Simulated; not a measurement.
**Computed scan of one atom of the cell: GeTe (alpha-GeTe type, space group R3m)**

Relaxed GeTe (alpha-GeTe type, space group R3m):

```
CELL_PARAMETERS angstrom
      4.22711     2.44052     7.28006
     -2.11355     1.22026     3.64003
      0.00000    -2.44052     3.64003
ATOMIC_POSITIONS crystal
  Ge 0.11712 0.23425 0.23425
  Ge 0.61712 0.23425 0.23425
  Te 0.38288 0.76575 0.76575
  Te 0.88288 0.76575 0.76575
```

Scan: atom 3 (Te, nearest neighbour Ge at 2.852 Å; its periodic images, 4.4 Å or more away, move with it) is displaced towards the nearest neighbour, direction (-0.741, -0.428, 0.517) in Cartesian axes, by s. The other atoms stay.

These are PBE (plane waves to 420 eV, PAW, scalar-relativistic) values and carry that method's errors. k mesh 4×8×8 (Γ-centred), Fermi-Dirac smearing 0.05 eV. Energies are smeared free energies. Compression counts positive. F∥ is the force on the atom along that direction. F⊥ is the part of the force across the line. GeTe was relaxed with its symmetry unable to fall. Spin-orbit coupling is left out, though Te is heavy. The PAW data are the program's earlier set. ΔE is measured from the undisplaced structure.

```json
[
 {"s (Å)": "-0.290", "ΔE (eV/cell)": "0.1304", "|F⊥| (eV/Å)": "0.007", "P (GPa)": "-0.05", "F∥ (eV/Å)": "0.826"},
 {"s (Å)": "-0.232", "ΔE (eV/cell)": "0.0866", "|F⊥| (eV/Å)": "0.011", "P (GPa)": "-0.14", "F∥ (eV/Å)": "0.686"},
 {"s (Å)": "-0.174", "ΔE (eV/cell)": "0.0509", "|F⊥| (eV/Å)": "0.014", "P (GPa)": "-0.18", "F∥ (eV/Å)": "0.542"},
 {"s (Å)": "-0.116", "ΔE (eV/cell)": "0.0239", "|F⊥| (eV/Å)": "0.014", "P (GPa)": "-0.17", "F∥ (eV/Å)": "0.386"},
 {"s (Å)": "-0.058", "ΔE (eV/cell)": "0.0065", "|F⊥| (eV/Å)": "0.014", "P (GPa)": "-0.11", "F∥ (eV/Å)": "0.211"},
 {"s (Å)": "0.000", "ΔE (eV/cell)": "0.0000", "|F⊥| (eV/Å)": "0.013", "P (GPa)": "0.00", "F∥ (eV/Å)": "0.008"},
 {"s (Å)": "0.058", "ΔE (eV/cell)": "0.0063", "|F⊥| (eV/Å)": "0.011", "P (GPa)": "0.17", "F∥ (eV/Å)": "-0.232"},
 {"s (Å)": "0.116", "ΔE (eV/cell)": "0.0277", "|F⊥| (eV/Å)": "0.011", "P (GPa)": "0.40", "F∥ (eV/Å)": "-0.515"},
 {"s (Å)": "0.174", "ΔE (eV/cell)": "0.0671", "|F⊥| (eV/Å)": "0.012", "P (GPa)": "0.70", "F∥ (eV/Å)": "-0.853"},
 {"s (Å)": "0.232", "ΔE (eV/cell)": "0.1279", "|F⊥| (eV/Å)": "0.015", "P (GPa)": "1.08", "F∥ (eV/Å)": "-1.255"},
 {"s (Å)": "0.290", "ΔE (eV/cell)": "0.2142", "|F⊥| (eV/Å)": "0.021", "P (GPa)": "1.55", "F∥ (eV/Å)": "-1.736"}
]
```

What the scan shows:

```
Property                                                                                                                                                  Value
--------------------------------------------------------  -----------------------------------------------------------------------------------------------------
Energy at s = 0.290 Å                                                                                                                            214.2 meV/cell
Force along the line at s = -0.290 Å                                                                                                                 0.826 eV/Å
Symmetry of the curve                                                                                       not even: the positive side lies higher at ±0.290 Å
Shape of the curve                                                                               a single well with its minimum at or next to zero displacement
Force constant k = d²E/ds² at s = 0 (finite differences)                                                                                             3.79 eV/Å²
Harmonic estimate at the end of the scan                  ½ks² = 159.4 meV/cell against the computed 214.2 meV/cell, so the well is stiffer than harmonic there
```

The 11 points together took very roughly 4 core-minutes.

(A displaced cell: forces are minus the slopes of the energy, force constants its curvatures, and phonons follow from these.)
